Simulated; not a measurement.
LiBeSb:
```
CELL_PARAMETERS angstrom
      4.16564     0.00000     0.00000
     -2.08282     3.60755     0.00000
      0.00000     0.00000     6.77048
ATOMIC_POSITIONS crystal
  Li 0.00000 0.00000 0.65260
  Li 0.00000 0.00000 0.15260
  Be 0.66667 0.33333 0.50722
  Be 0.33333 0.66667 0.00722
  Sb 0.66667 0.33333 0.89020
  Sb 0.33333 0.66667 0.39020
```

Relaxed with PBE. Special points in fractions of this cell's reciprocal vectors: Γ (0.000, 0.000, 0.000); M (0.500, 0.000, 0.000); K (0.333, 0.333, 0.000); A (0.000, 0.000, 0.500); L (0.500, 0.000, 0.500); H (0.333, 0.333, 0.500).

**Question.** List the band energies nearest the valence-band maximum at these points for DFT-PBE with PAW potentials.

**Answer.** In eV from the valence-band maximum; about four levels below and three above (degenerate sets whole), none deeper than 8.9 eV; points with the same levels are listed once.

```json
[
 {"k": "Γ", "below": "-1.40 -1.40 -0.08 -0.08 0.00", "above": "1.28 1.28 1.52"},
 {"k": "M", "below": "-4.37 -3.27 -2.54 -1.40", "above": "0.89 1.78 2.27"},
 {"k": "K", "below": "-4.71 -4.71 -3.70 -3.44 -3.44", "above": "1.23 4.19 4.19"},
 {"k": "A", "below": "-0.85 -0.85 -0.85 -0.85", "above": "2.07 2.07 2.07 2.07 2.07 2.07"},
 {"k": "L", "below": "-2.57 -2.57 -2.27 -2.27", "above": "1.36 1.36 1.63 1.63"},
 {"k": "H", "below": "-4.43 -4.43 -1.67 -1.67", "above": "1.50 1.50 3.17 3.17"}
]
```

Space group P6_3mc. The workflow started from a Materials Project entry (that database holds measured and hypothetical structures alike); the Crystallography Open Database files this formula in space group No. 186, but the cells were not matched. Its standing as an ambient phase is unchecked. The PBE relaxation kept the symmetry of its start; whether a distortion lowers the energy is not shown. Scalar-relativistic: spin–orbit coupling is off unless named, which matters more the heavier the elements.

Potentials: the later of the program's two PAW sets.
